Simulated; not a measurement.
Si3N4, spinel-type high-pressure phase (γ, space group Fd-3m)

```
Si3N4
1.0
    0.00000     3.89465     3.89465
    3.89465     0.00000     3.89465
    3.89465     3.89465     0.00000
Si N
6 8
Direct
  0.62500   0.62500   0.62500
  0.12500   0.62500   0.62500
  0.62500   0.12500   0.62500
  0.62500   0.62500   0.12500
  0.25000   0.25000   0.25000
  0.00000   0.00000   0.00000
  0.86754   0.86754   0.86754
  0.39738   0.86754   0.86754
  0.86754   0.39738   0.86754
  0.86754   0.86754   0.39738
  0.38246   0.38246   0.38246
  0.85262   0.38246   0.38246
  0.38246   0.85262   0.38246
  0.38246   0.38246   0.85262
```

Equation-of-state scan: isotropic scaling of the cell above, V₀ being its volume. The atoms relax within the cell's symmetry.

Computed with PBE (plane waves to 420 eV, PAW, scalar-relativistic). k mesh 6×6×6 (Γ-centred), Fermi-Dirac smearing 0.05 eV. The energy includes the smearing's −TS. Stress and pressure are positive under compression. Si3N4 was placed on the given prototype; this is the spinel structure of γ-Si3N4, which is made at high pressure; the measured ambient cells at hand have space group No. 159 or 176. Si3N4 was relaxed with its symmetry unable to fall. ΔE is measured from the relaxed starting cell.

```csv
V (Å³/atom),ΔE (meV/atom)
7.595,92.4
7.764,57.1
7.933,30.9
8.102,13.2
8.271,3.2
8.439,0.0
8.608,2.9
8.777,11.6
8.946,25.1
9.114,withheld
9.283,65.4
```

Question: Fit a third-order Birch-Murnaghan form (E₀, V₀, B₀, B₀′ free) to the given rows and predict ΔE at V = 9.114.

Answer: Least squares on the 10 given rows: ΔE = E₀ + (9V₀B₀/16)·y²·[2 + (B₀′ − 4)y], y = (V₀/V)^(2/3) − 1, with V₀ = 8.440 Å³/atom, B₀ = 292.8 GPa (160.2 GPa = 1 eV/Å³; the term in eV is multiplied by 1000), B₀′ = 4.11, E₀ = 0.00 meV/atom; root-mean-square residual 0.05 meV/atom. At 9.114 the fit gives 43.1 meV/atom; the calculation gives 43.2 meV/atom, so the interpolation is off by -0.1 (-0.2 %). For the pressure the fit gives -19.2 GPa against the computed -19.2 GPa.

(Under strain, the slope of the energy per volume gives the stress and its curvature an elastic modulus.)
